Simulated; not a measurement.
Input:

Input:
```yaml
crystal:
  lattice:
    - [3.2797222442, 0.0, 0.0]
    - [-1.6398611221, 2.8403227808, 0.0]
    - [0.0, 0.0, 5.2922395966]
  atoms:
    - { symbol: Zn, position: [0.6666666667, 0.3333333333, 0.5004094605] }
    - { symbol: Zn, position: [0.3333333333, 0.6666666667, 0.0004094605] }
    - { symbol: O, position: [0.6666666667, 0.3333333333, 0.8799005395] }
    - { symbol: O, position: [0.3333333333, 0.6666666667, 0.3799005395] }
kpoints:
  mp_grid: { grid: [10, 10, 5] }
basis: { xc_grid: 2 }
hamiltonian:
  xc: pbe
  pseudopotentials: { kind: paw }
scf:
  occupations: { method: gaussian, width: 0.01 }
relax:
  f_tol: 0.01
  max_steps: 60
  cell: { stress_tol: 0.015 }
output: { eigenvalues: true }
```

Output (shortened):

```
Pseudopotential: Zn, paw, valence charge 12
Pseudopotential: O, paw, valence charge 6
Functional definition: PBE
Crystal: 4 atoms, lattice volume = 49.300 Å³
Basis set: ecut = 420 eV, 989 PW (Γ), exchange–correlation on 48×48×72 points (8 copies of the dense FFT grid, shifted against one another)
Bands: 22, of which v1, the nominal top of the filled ones, is band 18 counted from 1 (17 counted from 0)
Symmetry: 12 space group operations
Space group: P63mc (ITA 186), of the structure as read, at distance tolerance 3.7e-5 Å
k-points: 42 of 500 (time reversal used)
SCF iter   1: F=—  HF=-7773.691401 eV  |F-HF|=—  |Δ(HF+E_count)|=         —  Δρ=6.20e-4  dr2=6.43e-5  ethr=1.77e-3  ⟨swp⟩=6.0  Hψ=4115  notcnv=0
preconditioner: auto → Resta (q_TF=auto, 2.589 Å⁻¹)
SCF iter   2: F=—  HF=-7773.692842 eV  |F-HF|=—  |Δ(HF+E_count)|=   1.44e-3  Δρ=4.15e-4  dr2=2.84e-5  ethr=1.79e-7  ⟨swp⟩=3.0  Hψ=2680  notcnv=0
SCF iter   3: F=—  HF=-7773.692907 eV  |F-HF|=—  |Δ(HF+E_count)|=   6.50e-5  Δρ=2.43e-4  dr2=1.24e-5  ethr=7.90e-8  ⟨swp⟩=2.0  Hψ=1596  notcnv=0
SCF iter   4: F=—  HF=-7773.692955 eV  |F-HF|=—  |Δ(HF+E_count)|=   4.76e-5  Δρ=6.52e-5  dr2=1.16e-6  ethr=3.44e-8  ⟨swp⟩=2.0  Hψ=1612  notcnv=0
SCF iter   5: F=—  HF=-7773.692958 eV  |F-HF|=—  |Δ(HF+E_count)|=   3.70e-6  Δρ=1.67e-5  dr2=8.64e-8  ethr=3.23e-9  ⟨swp⟩=2.0  Hψ=1590  notcnv=0
SCF iter   6: F=-7773.692959 eV  HF=-7773.692959 eV  |F-HF|=3.17e-8  |Δ(HF+E_count)|=   4.74e-7  Δρ=1.24e-5  dr2=5.97e-8  ethr=2.40e-10  ⟨swp⟩=5.1  Hψ=4130  notcnv=0
SCF 1 converged in 6 iterations: F = -7773.692959 eV  dr2 = 5.97e-8
relax step   1: F+E_penalty+E_count = -7773.69295876 eV  Δ(F+E_penalty+E_count) = +0.000e0 eV  max|allowed force component| = 9.601e-3 eV/Å  Δτ_max = 0.0000 Å  P = +0.016 GPa  Ω = 49.300 Å³  (6 SCF iters, dr2 threshold 1.00e-7 eV, accepted)
Crystal: 4 atoms, lattice volume = 49.303 Å³
iter 1 solved again at ethr=1.01e-9 eV; its pass at ethr=3.10e-3 eV (dr2=3.65e-7 eV) is discarded
SCF iter   1: F=—  HF=-7773.692916 eV  |F-HF|=—  |Δ(HF+E_count)|=         —  Δρ=4.14e-5  dr2=3.71e-7  ethr=1.01e-9  ⟨swp⟩=2.8  Hψ=4502  notcnv=0
preconditioner: auto → Resta (q_TF=auto, 2.589 Å⁻¹)
SCF iter   2: F=—  HF=-7773.692950 eV  |F-HF|=—  |Δ(HF+E_count)|=   3.45e-5  Δρ=2.03e-5  dr2=9.45e-8  ethr=1.01e-9  ⟨swp⟩=2.0  Hψ=1654  notcnv=0
SCF iter   3: F=—  HF=-7773.692950 eV  |F-HF|=—  |Δ(HF+E_count)|=   1.67e-8  Δρ=3.96e-6  dr2=6.60e-9  ethr=2.63e-10  ⟨swp⟩=2.0  Hψ=1554  notcnv=0
SCF iter   4: F=-7773.692950 eV  HF=-7773.692950 eV  |F-HF|=5.56e-10  |Δ(HF+E_count)|=   3.04e-9  Δρ=2.18e-6  dr2=1.98e-9  ethr=1.43e-11  ⟨swp⟩=4.1  Hψ=3371  notcnv=0
SCF 2 converged in 4 iterations: F = -7773.692950 eV  dr2 = 1.98e-9
relax step   2: F+E_penalty+E_count = -7773.69295019 eV  Δ(F+E_penalty+E_count) = +8.569e-6 eV  max|allowed force component| = 7.956e-3 eV/Å  Δτ_max = 0.0002 Å  P = +0.008 GPa  Ω = 49.303 Å³  energy of the carried Pulay correction = -1.427e-5 eV  (4 SCF …
Crystal: 4 atoms, lattice volume = 49.295 Å³
iter 1 solved again at ethr=2.78e-8 eV; its pass at ethr=3.10e-3 eV (dr2=1.00e-5 eV) is discarded
SCF iter   1: F=—  HF=-7773.692964 eV  |F-HF|=—  |Δ(HF+E_count)|=         —  Δρ=2.23e-4  dr2=1.02e-5  ethr=2.78e-8  ⟨swp⟩=2.7  Hψ=4436  notcnv=0
preconditioner: auto → Resta (q_TF=auto, 2.589 Å⁻¹)
SCF iter   2: F=—  HF=-7773.692996 eV  |F-HF|=—  |Δ(HF+E_count)|=   3.23e-5  Δρ=1.07e-4  dr2=2.45e-6  ethr=2.78e-8  ⟨swp⟩=2.2  Hψ=1502  notcnv=0
SCF iter   3: F=—  HF=-7773.692995 eV  |F-HF|=—  |Δ(HF+E_count)|=   1.18e-6  Δρ=1.14e-5  dr2=5.21e-8  ethr=6.79e-9  ⟨swp⟩=2.0  Hψ=1519  notcnv=0
SCF iter   4: F=—  HF=-7773.692995 eV  |F-HF|=—  |Δ(HF+E_count)|=   5.62e-8  Δρ=1.11e-5  dr2=3.62e-8  ethr=1.10e-11  ⟨swp⟩=5.2  Hψ=4140  notcnv=0
SCF iter   5: F=-7773.692995 eV  HF=-7773.692995 eV  |F-HF|=1.82e-10  |Δ(HF+E_count)|=   1.99e-8  Δρ=2.38e-6  dr2=2.61e-9  ethr=1.10e-11  ⟨swp⟩=3.2  Hψ=4268  notcnv=0
SCF 3 converged in 5 iterations: F = -7773.692995 eV  dr2 = 2.61e-9
relax step   3: F+E_penalty+E_count = -7773.69299513 eV  Δ(F+E_penalty+E_count) = -4.494e-5 eV  max|allowed force component| = 9.035e-4 eV/Å  Δτ_max = 0.0010 Å  P = +0.028 GPa  Ω = 49.295 Å³  energy of the carried Pulay correction = +1.942e-5 eV  (5 SCF …
Crystal: 4 atoms, lattice volume = 49.305 Å³
iter 1 solved again at ethr=7.65e-10 eV; its pass at ethr=3.10e-3 eV (dr2=2.75e-7 eV) is discarded
SCF iter   1: F=—  HF=-7773.692917 eV  |F-HF|=—  |Δ(HF+E_count)|=         —  Δρ=3.11e-5  dr2=2.87e-7  ethr=7.65e-10  ⟨swp⟩=2.2  Hψ=4582  notcnv=0
preconditioner: auto → Resta (q_TF=auto, 2.589 Å⁻¹)
SCF iter   2: F=—  HF=-7773.692953 eV  |F-HF|=—  |Δ(HF+E_count)|=   3.54e-5  Δρ=1.22e-5  dr2=3.90e-8  ethr=7.65e-10  ⟨swp⟩=2.0  Hψ=1680  notcnv=0
SCF iter   3: F=—  HF=-7773.692953 eV  |F-HF|=—  |Δ(HF+E_count)|=   4.34e-9  Δρ=5.82e-6  dr2=1.24e-8  ethr=1.08e-10  ⟨swp⟩=2.4  Hψ=1619  notcnv=0
SCF iter   4: F=-7773.692953 eV  HF=-7773.692953 eV  |F-HF|=8.28e-11  |Δ(HF+E_count)|=   3.11e-9  Δρ=2.09e-6  dr2=1.28e-9  ethr=9.11e-12  ⟨swp⟩=3.1  Hψ=3995  notcnv=0
SCF 4 converged in 4 iterations: F = -7773.692953 eV  dr2 = 1.28e-9
relax step   4: F+E_penalty+E_count = -7773.69295277 eV  Δ(F+E_penalty+E_count) = +4.236e-5 eV  max|allowed force component| = 7.986e-5 eV/Å  Δτ_max = 0.0001 Å  P = +0.001 GPa  Ω = 49.305 Å³  energy of the carried Pulay correction = -2.399e-5 eV  (4 SCF …
Crystal: 4 atoms, lattice volume = 49.305 Å³
iter 1 solved again at ethr=1.40e-7 eV; its pass at ethr=3.10e-3 eV (dr2=5.05e-5 eV) is discarded
SCF iter   1: F=—  HF=-7773.692971 eV  |F-HF|=—  |Δ(HF+E_count)|=         —  Δρ=8.32e-6  dr2=9.75e-9  ethr=1.40e-7  ⟨swp⟩=3.1  Hψ=6656  notcnv=0
preconditioner: auto → Resta (q_TF=auto, 2.589 Å⁻¹)
SCF iter   2: F=—  HF=-7773.693004 eV  |F-HF|=—  |Δ(HF+E_count)|=   3.30e-5  Δρ=5.03e-6  dr2=4.20e-9  ethr=2.71e-11  ⟨swp⟩=3.1  Hψ=2352  notcnv=0
SCF iter   3: F=—  HF=-7773.693004 eV  |F-HF|=—  |Δ(HF+E_count)|=   1.11e-9  Δρ=3.30e-6  dr2=1.58e-9  ethr=1.17e-11  ⟨swp⟩=1.0  Hψ=942  notcnv=0
SCF iter   4: F=—  HF=-7773.693004 eV  |F-HF|=—  |Δ(HF+E_count)|=   1.77e-9  Δρ=1.07e-6  dr2=2.62e-10  ethr=4.40e-12  ⟨swp⟩=2.0  Hψ=1599  notcnv=0
SCF iter   5: F=—  HF=-7773.693004 eV  |F-HF|=—  |Δ(HF+E_count)|=  7.73e-11  Δρ=3.61e-7  dr2=2.88e-11  ethr=1.00e-12  ⟨swp⟩=2.0  Hψ=1609  notcnv=0
SCF iter   6: F=—  HF=-7773.693004 eV  |F-HF|=—  |Δ(HF+E_count)|=  4.09e-11  Δρ=1.74e-7  dr2=8.73e-12  ethr=1.00e-12  ⟨swp⟩=1.0  Hψ=924  notcnv=0
SCF iter   7: F=-7773.693004 eV  HF=-7773.693004 eV  |F-HF|=1.82e-12  |Δ(HF+E_count)|=  9.09e-13  Δρ=1.04e-7  dr2=2.46e-12  ethr=1.00e-12  ⟨swp⟩=5.1  Hψ=4082  notcnv=0
SCF 5 converged in 7 iterations: F = -7773.693004 eV  dr2 = 2.46e-12
relax step   5: F+E_penalty+E_count = -7773.69300365 eV  Δ(F+E_penalty+E_count) = -5.088e-5 eV  max|allowed force component| = 1.239e-4 eV/Å  Δτ_max = 0.0000 Å  P = +0.002 GPa  Ω = 49.305 Å³  stress off target by 6.23e-3 GPa  SCF on the basis re-selected at …
basis re-selected at this cell: Δ(F+E_penalty+E_count) = -5.088e-5 eV, ΔP = +0.001 GPa vs the last step
the relaxation is at rest under the 12 symmetry operations that the run kept from its start: a minimum is not shown …
SCF converged after 7 iterations
Free energy (F): -7773.693004 eV
Harris-Foulkes:  -7773.693004 eV  (|F-HF|=1.82e-12)
Internal energy: -7773.693004 eV  (E = F + TS)
E sigma→0 (E₀):  -7773.693004 eV
Fermi energy:    7.079825 eV
--- Per-component energies (eV) ---
  E_band       = 50.885808
  E_kinetic    = 610.036788
  E_local      = -4056.114210  (includes V_loc(G=0)·N_el)
  E_nonlocal   = 1335.258318
  E_hartree    = 1665.311584
  E_xc         = -419.299461
  E_vxc        = -288.961099  (∫ρ·V_xc dr)
  E_paw        = -3980.687158  (= ΣΔE_a)
  E_vpaw       = -879.961414  (= ΣTr[D̂ρ^β])
  E_aug_tail   = 0.004160  (compensation charges beyond the density's cutoff)
  E_ewald      = -2928.203025
  E_smearing   =  0.000000  (= −TS)
  E_closure    =  0.000000  (closes the sum)
  Σ components = -7773.693004   (vs F -7773.693004, Δ=0.00e0)
  [band-id]    e_kinetic+e_local+e_nonlocal+2·e_hartree+e_vxc+e_vpaw+e_augmentation_tail = 50.885710   (vs E_band 50.885808, Δ=-9.80e-5)
--- Forces (eV/Å), atoms counted from 1 ---
  atom   1  Zn     0.00000000     0.00000000    -0.00012326
  atom   2  Zn     0.00000000     0.00000000    -0.00012326
  atom   3  O      0.00000000     0.00000000     0.00012457
  atom   4  O      0.00000000     0.00000000     0.00012457
  max |Σ_I F_I| component: 2.63e-6 eV/Å
--- Stress (GPa, compression-positive) ---
       -0.000169       0.000000       0.000000
        0.000000      -0.000169       0.000000
        0.000000       0.000000       0.006230
  P = ⅓ Tr σ = 0.0020 GPa (0.020 kbar)
--- Band table (eV; the first three rows and the last of 42) ---
  k-point 0: bands = ["-11.0941", "-10.4251", "1.1628", "1.1628", "1.2023", "1.3418", "1.3445", "1.3445", "2.2368", "2.2368", "2.4288", "2.4288", "2.6956", "5.9576", "5.9576", "6.6286", "6.7078", "6.7078", "7.4517", "11.8217", "14.7845", "19.4632"]
  k-point 1: bands = ["-11.0333", "-10.4921", "1.1415", "1.1678", "1.1725", "1.1725", "1.3187", "1.3187", "2.2616", "2.2616", "2.4178", "2.4178", "3.1319", "5.9102", "6.0308", "6.0308", "6.6379", "6.6379", "8.2874", "11.4889", "15.0891", "19.2795"]
  k-point 2: bands = ["-10.8710", "-10.6643", "1.0055", "1.0275", "1.2052", "1.2052", "1.2605", "1.2605", "2.3205", "2.3205", "2.3806", "2.3806", "4.0040", "4.9602", "6.2209", "6.2209", "6.4531", "6.4531", "9.4893", "10.6309", "15.9760", "17.4299"]
  k-point 41: bands = ["-10.3155", "-10.2899", "1.1641", "1.1674", "1.3517", "1.5037", "1.8418", "1.8573", "2.2616", "2.2939", "2.6371", "2.7077", "3.0569", "3.1779", "3.9428", "4.4950", "5.3752", "5.5442", "13.8119", "14.1148", "14.9584", "15.1034"]
--- Relaxed structure (4 steps of the walk, 4 accepted, 1 SCFs on fresh bases) ---
  F+E_penalty+E_count = -7773.69300365 eV   max|allowed force component| = 1.239e-4 eV/Å   (the final SCF, on the basis selected at the relaxed cell)
  cell:  # Å, volume = 49.3051 Å³
    - [3.279561042668935, 0.0, 0.0]
    - [-1.6397805213344674, 2.840183176213079, 0.0]
    - [0.0, 0.0, 5.293341696156433]
  atoms:
    - { symbol: Zn, position: [0.6666666666666667, 0.33333333333333337, 0.5006061855580554] }
    - { symbol: Zn, position: [0.33333333333333337, 0.6666666666666667, 0.0006061855580553065] }
    - { symbol: O, position: [0.6666666666666667, 0.33333333333333337, 0.8797038144419447] }
    - { symbol: O, position: [0.33333333333333337, 0.6666666666666667, 0.37970381444194473] }
```

Cost: very roughly 19 core-seconds on shared cores.

Space group P6_3mc (wurtzite). The PBE relaxation kept the symmetry of its start.

Potentials: the later of the program's two PAW sets.

The program is a plane-wave DFT code.
